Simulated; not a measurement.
Given:

TiPbO3:
Space group P4mm (No. 99); a = b = 3.855 Å, c = 4.053 Å, α = β = γ = 90.00°

```csv
atom,site,symmetry,x,y,z
Ti,1b,4mm,0.5000,0.5000,0.4557
Pb,1a,4mm,0.0000,0.0000,0.9896
O,1b,4mm,0.5000,0.5000,0.8942
O,2c,2mm.,0.0000,0.5000,0.3833
```

This is the LDA-relaxed structure.

Problem. All from the unnamed program at the LDA level (PAW), unless another level is named. Predict the formation energy from the elements (no fitted shifts).

Solution. -2.45 eV/atom.

Problem. What about the band gap?

Solution. 1.56 eV (indirect).

Problem. Predict the smallest direct gap on the standard path.

Solution. 1.92 eV.

Problem. Give the weight of the conduction-edge state by species (Voronoi cells).

Solution. Ti 83 %, O 17 %.

Problem. And the conduction-band minimum?

Solution. at Z.

Problem. What about the valence-band maximum?

Solution. at X.

Symmetry was held in the LDA relaxation; phonons on a q-mesh show no instability. The run is not spin-polarised. The references are the lowest solids computed at this level, not always the standard phases (solids in place of the gases). Scalar-relativistic: spin–orbit coupling is off unless named, which matters more the heavier the elements.

Potentials: the later of the program's two PAW sets.
